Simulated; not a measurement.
Input:

Input:
```yaml
crystal:
  lattice:
    - [3.7312052632, 0.0, 0.0]
    - [0.0, 3.7312052632, 0.0]
    - [0.0, 0.0, 3.7312052632]
  atoms:
    - { symbol: Tb, position: [0.5, 0.5, 0.5] }
    - { symbol: Cd, position: [0.0, 0.0, 0.0] }
kpoints:
  mp_grid: { grid: [11, 11, 11] }
hamiltonian:
  xc: r2scan
  pseudopotentials: { kind: paw }
magnetization: { spin_polarized: true }
scf:
  occupations: { method: gaussian, width: 0.1 }
relax:
  f_tol: 0.01
  max_steps: 60
  cell: { stress_tol: 0.008 }
output: { eigenvalues: true, populations: true }
```

Output (shortened):

```
Tb: projections on atomic orbitals take those of the free atom [Kr 4d10] 4f9 5s2 5p6 5d0 6s2, of charge +0.00 (hamiltonian.pseudopotentials.projection_atoms) …
Pseudopotential: Tb, paw, valence charge 19
Pseudopotential: Cd, paw, valence charge 20
Functional definition: r2SCAN
Crystal: 2 atoms, lattice volume = 51.945 Å³
Basis set: ecut = 500 eV, 1357 PW (Γ), exchange–correlation on 120×120×120 points (64 copies of the dense FFT grid, shifted against one another)
Bands: 28, of which v1, the nominal top of the filled ones, is band 20 counted from 1 (19 counted from 0)
Symmetry: 48 space group operations
Space group: Pm-3m (ITA 221), of the structure as read, at distance tolerance 3.7e-5 Å
k-points: 56 of 1331
Mixer restart at iter 1: flushing history
spin=Collinear: Kerker preconditioning applied to the charge; magnetization (m = ρ↑ − ρ↓) channel mixes plain (no charge-response kernel on spin).
Mixer restart at iter 2: flushing history
Mixer restart at iter 4: flushing history
Mixer restart at iter 14: flushing history
Mixer restart at iter 15: flushing history
Mixer restart at iter 16: flushing history
SCF 1 converged in 23 iterations: F = -18225.839281 eV  dr2 = 7.65e-8
relax step   1: F+E_penalty+E_count = -18225.83928124 eV  Δ(F+E_penalty+E_count) = +0.000e0 eV  max|allowed force component| = 0.0 eV/Å  Δτ_max = 0.0000 Å  P = +0.079 GPa  Ω = 51.945 Å³  (23 SCF iters, dr2 threshold 1.00e-7 eV, accepted)
Crystal: 2 atoms, lattice volume = 52.041 Å³
This step starts from the density that it was given
spin=Collinear: Kerker preconditioning applied to the charge; magnetization (m = ρ↑ − ρ↓) channel mixes plain (no charge-response kernel on spin).
SCF 2 converged in 8 iterations: F = -18225.839257 eV  dr2 = 1.44e-8
relax step   2: F+E_penalty+E_count = -18225.83925712 eV  Δ(F+E_penalty+E_count) = +2.412e-5 eV  max|allowed force component| = 0.0 eV/Å  Δτ_max = 0.0000 Å  P = -0.026 GPa  Ω = 52.041 Å³  energy of the carried Pulay correction = -4.003e-5 eV  (8 SCF iters, …
Crystal: 2 atoms, lattice volume = 52.017 Å³
spin=Collinear: Kerker preconditioning applied to the charge; magnetization (m = ρ↑ − ρ↓) channel mixes plain (no charge-response kernel on spin).
SCF 3 converged in 8 iterations: F = -18225.839269 eV  dr2 = 5.38e-10
relax step   3: F+E_penalty+E_count = -18225.83926911 eV  Δ(F+E_penalty+E_count) = -1.199e-5 eV  max|allowed force component| = 0.0 eV/Å  Δτ_max = 0.0000 Å  P = +0.000 GPa  Ω = 52.017 Å³  energy of the carried Pulay correction = -3.002e-5 eV  (8 SCF iters, …
Crystal: 2 atoms, lattice volume = 52.017 Å³
spin=Collinear: Kerker preconditioning applied to the charge; magnetization (m = ρ↑ − ρ↓) channel mixes plain (no charge-response kernel on spin).
SCF 4 converged in 13 iterations: F = -18225.839296 eV  dr2 = 6.68e-14
relax step   4: F+E_penalty+E_count = -18225.83929628 eV  Δ(F+E_penalty+E_count) = -2.716e-5 eV  max|allowed force component| = 0.0 eV/Å  Δτ_max = 0.0000 Å  P = +0.000 GPa  Ω = 52.017 Å³  stress off target by 4.16e-4 GPa  SCF on the basis re-selected at this …
the relaxation's final electronic state is not compared with the one that a single-point calculation of its input finds at the relaxed geometry …
SCF converged after 13 iterations
Stability not checked (another_mixer)
Magnetization: 6.7153 μB (22.8576 up, 16.1424 down)
Absolute magnetization: 6.7280 μB (∫|ρ↑−ρ↓|, with the PAW one-centre terms)
Spin contamination: 0.0323 ħ² per cell (⟨S²⟩ above its minimum at these occupations)
Per-site moments (μB) at R_I (Å): [(6.312899731924895, 1.333532382626692), (0.028841170227473636, 1.333532382626692)]
Free energy (F): -18225.839296 eV
Harris-Foulkes:  -18225.839296 eV  (|F-HF|=7.28e-12)
Internal energy: -18225.833660 eV  (E = F + TS)
E sigma→0 (E₀):  -18225.836478 eV
Entropy (-TS):   -0.005636 eV (-2.818 meV/atom)
Fermi energy:    13.604752 eV
--- Per-component energies (eV) ---
  E_band       = -449.528652
  E_kinetic    = 860.832217
  E_local      = -5773.434640  (includes V_loc(G=0)·N_el)
  E_nonlocal   = 684.866065
  E_hartree    = 2527.832912
  E_xc         = -351.188185
  E_vxc        = -476.555039  (∫ρ·V_xc dr)
  E_paw        = -10834.591621  (= ΣΔE_a)
  E_vpaw       = -831.850922  (= ΣTr[D̂ρ^β])
  E_aug_tail   = 0.000004  (compensation charges beyond the density's cutoff)
  E_vtau       = 30.947845  (kinetic-family band-sum trace: ∫τ·v_τ [+ j·A + Jᵃ·Aᵃ] dr)
  E_ewald      = -5340.004468
  E_core_change = -0.145945  (= ΣΔE_core)
  E_smearing   = -0.005636  (= −TS)
  E_closure    =  0.000000  (closes the sum)
  Σ components = -18225.839296   (vs F -18225.839296, Δ=0.00e0)
--- Forces (eV/Å), atoms counted from 1 ---
  atom   1  Tb     0.00000000     0.00000000     0.00000000
  atom   2  Cd     0.00000000     0.00000000     0.00000000
  max |Σ_I F_I| component: 0.0 eV/Å
--- Stress (GPa, compression-positive) ---
        0.000416       0.000000       0.000000
        0.000000       0.000416       0.000000
        0.000000       0.000000       0.000416
  P = ⅓ Tr σ = 0.0004 GPa (0.004 kbar)
--- Band table (eV; the first three rows and the last of 112) ---
  k-point 0 ↑: bands = ["-91.9226", "-52.0381", "-52.0381", "-52.0381", "-35.0070", "-10.7636", "-10.7636", "-10.7636", "4.4684", "4.4684", "4.8004", "4.8004", "4.8004", "6.2523", "7.6651", "7.6651", "7.6651", "7.6853", "7.6853", "7.6853", "8.9655", …
  k-point 1 ↑: bands = ["-91.9225", "-52.0382", "-52.0380", "-52.0380", "-35.0060", "-10.7859", "-10.7621", "-10.7621", "4.4741", "4.4942", "4.7945", "4.7945", "4.8019", "6.3775", "7.6611", "7.6677", "7.6677", "7.6857", "7.6872", "7.6872", "8.9663", …
  k-point 2 ↑: bands = ["-91.9225", "-52.0385", "-52.0380", "-52.0380", "-35.0034", "-10.8452", "-10.7579", "-10.7579", "4.4896", "4.5629", "4.7790", "4.7790", "4.8060", "6.7453", "7.6518", "7.6744", "7.6744", "7.6868", "7.6926", "7.6926", "8.9687", …
  k-point 55 ↓: bands = ["-91.8976", "-52.0161", "-52.0161", "-52.0161", "-31.6356", "-8.5622", "-8.5620", "-8.5620", "4.6539", "4.6650", "4.6650", "5.0382", "5.0382", "11.6360", "12.1831", "12.1831", "12.3653", "13.8642", "13.8648", "13.8648", "14.7218", …
--- Relaxed structure (3 steps of the walk, 3 accepted, 1 SCFs on fresh bases) ---
  F+E_penalty+E_count = -18225.83929628 eV   max|allowed force component| = 0.0 eV/Å   (the final SCF, on the basis selected at the relaxed cell)
  cell:  # Å, volume = 52.0172 Å³
    - [3.732922570097472, 0.0, 0.0]
    - [0.0, 3.732922570097472, 0.0]
    - [0.0, 0.0, 3.732922570097472]
  atoms:
    - { symbol: Tb, position: [0.5, 0.5, 0.5] }
    - { symbol: Cd, position: [0.0, 0.0, 2.347261751694376e-47] }
--- Löwdin populations: 2 sites ---
  site symbol       q [e]    m [muB]
     0     Tb     19.8067     6.6304
     1     Cd     18.8380    -0.0110
  spilling = 0.009110 (of n_electrons = 39.000000)
```

Cost: about 2.0 core-minutes (a rough figure) on shared cores.

The workflow started from a Materials Project entry (that database holds measured and hypothetical structures alike); the Crystallography Open Database files this formula in space group No. 221, but the cells were not matched. Its standing as an ambient phase is unchecked. The r²SCAN relaxation kept the symmetry of its start; whether a distortion lowers the energy is not shown. The run started spin-polarised, from site moments left out of the input above, and ended ferromagnetic, the only order run, not a proven ground state. The cell computed holds one magnetic atom, so no antiferromagnetic order was within reach. The 4f shell is in the valence, and the state reached may lie above the lowest one. No Hubbard U is applied. Scalar-relativistic: spin–orbit coupling is off unless named, which matters more the heavier the elements.

Potentials: the later of the program's two PAW sets.

The program is a plane-wave DFT code.
